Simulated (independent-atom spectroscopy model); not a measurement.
Calculated thin-foil intensities (RBEB ionisation, xraylib yields and rates) for an ideal detector. Only a fixed set of main lines is modelled (Kα, Kβ; from Sc Lℓ, Lη, Lα, Lβ1-4,6,15, Lγ1-3; from Gd Mα and Mβ, which are rough), and Siegbahn partners within 80 eV are merged at their weighted mean. Lines under 0.5 % are left out. Conditions: 200 keV beam, spectrum up to 20 keV.

Q: Every element of the compound shows at least one peak. Which elements are present, and in what ratio?

```
energy (keV)  relative intensity
       2.050               100.0
       2.127                46.6
       5.228                12.2
       5.722                 5.3
       5.723                0.80
       5.829                 1.2
       6.090                 2.0
       6.604                0.90
       8.266                 3.2
       9.362                 6.6
       9.443                57.8
       9.975                0.64
      10.840                0.78
      10.854                 3.0
      11.071                23.6
      11.235                 3.6
      11.248                11.9
      12.942                 4.6
      13.273                0.77
      13.361                0.97
```

In this model the signal per atom, relative to the largest, is 1.00 for the peak at 2.050, 0.608 for the peak at 5.228.

A: NdPt₅. Assignments: 2.050 Pt Mα1,2, 2.127 Pt Mβ, 5.228 Nd Lα1,2, 5.722 Nd Lβ1, 5.723 Nd Lβ4, 5.829 Nd Lβ3, 6.090 Nd Lβ2,15, 6.604 Nd Lγ1, 8.266 Pt Lℓ, 9.362 Pt Lα2, 9.443 Pt Lα1, 9.975 Pt Lη, 10.840 Pt Lβ6, 10.854 Pt Lβ4, 11.071 Pt Lβ1, 11.235 Pt Lβ3, 11.248 Pt Lβ2,15, 12.942 Pt Lγ1, 13.273 Pt Lγ2, 13.361 Pt Lγ3. Intensity over signal per atom gives Pt 100.0/1.00 ≈ 100, Nd 12.2/0.608 ≈ 20, in the ratio 5 : 1.
